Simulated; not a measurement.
C as the 4H polytype of diamond, space group P6_3/mmc (No. 194; C on 4e, C on 4f), at seven volumes, DFT-r²SCAN with PAW potentials, shape and atoms relaxed at each. One row is withheld.

```csv
V (Å³/atom),P (GPa),gap on the k-mesh (eV)
5.138,50.43,5.05
5.308,31.20,4.97
5.477,?,?
5.646,0.00,4.81
5.816,-12.60,4.73
5.985,-23.56,4.66
6.155,-33.07,4.58
```

Problem. Fit the shown pressures and predict the withheld one.

Solution. P = (3/2)B₀(x^(7/2) − x^(5/2))[1 + (3/4)(B′ − 4)(x − 1)] with x = (V₀/V)^(2/3). Least squares on the six rows gives V₀ = 5.646 Å³/atom, B₀ = 450 GPa, B′ = 3.68. At V = 5.477, x = 1.0205 and P = 14.46 GPa. The run itself gave 14.51 GPa.

Problem. Do the same for the gap.

Solution. A parabola in y = ln(V/V₀) gives E_g = 4.81 + (-2.6)y + (-1)y² eV; at y = -0.0304 that is 4.89 eV. The run gave 4.89 eV.

The workflow started from a Materials Project entry (that database holds measured and hypothetical structures alike). It is fourfold-bonded carbon with a four-layer stacking, not graphite, which shares this space group. The r²SCAN relaxation kept the symmetry of its start; phonons on a q-mesh show no instability.

Potentials: the earlier of the program's two PAW sets. The files were generated under PBE; for other functionals the program regenerates the frozen cores, and for LDA and PBEsol the local potential too.
